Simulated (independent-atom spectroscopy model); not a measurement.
Electron-excited X-ray lines of Li₄NCl

Material: Li₄NCl, density 1.73 g/cm³ (from a DFT-relaxed cell). Calculated thin-foil intensities (RBEB ionisation, xraylib yields and rates) for an ideal detector. Only a fixed set of main lines is modelled (Kα, Kβ; from Sc Lℓ, Lη, Lα, Lβ1-4,6,15, Lγ1-3; from Gd Mα and Mβ, which are rough), and Siegbahn partners within 80 eV are merged at their weighted mean. Lines under 0.5 % are left out.

Input settings:

```yaml
task: "edx"
elements: ["Li", "N", "Cl"]
counts: [4, 1, 1]
density: 1.73   # g/cm^3
beam_energy: 80.0   # keV
range_end: 20   # keV
```

Conditions: 80 keV beam, spectrum up to 20 keV.

Peaks as energy (keV) (assignment, relative intensity): 0.392 (N Kα1,2, 50.6), 2.622 (Cl Kα1,2, 100.0), 2.816 (Cl Kβ1,3, 8.1).

**Question.** How do the shares of the listed intensity compare with the atomic fractions?

**Answer.** Cl: 68.1 % of the intensity, 16.7 % of the atoms; N: 31.9 % of the intensity, 16.7 % of the atoms. Ionisation cross sections and fluorescence yields differ from line to line. No peak is listed for Li (not excited, outside the range or under the cut).
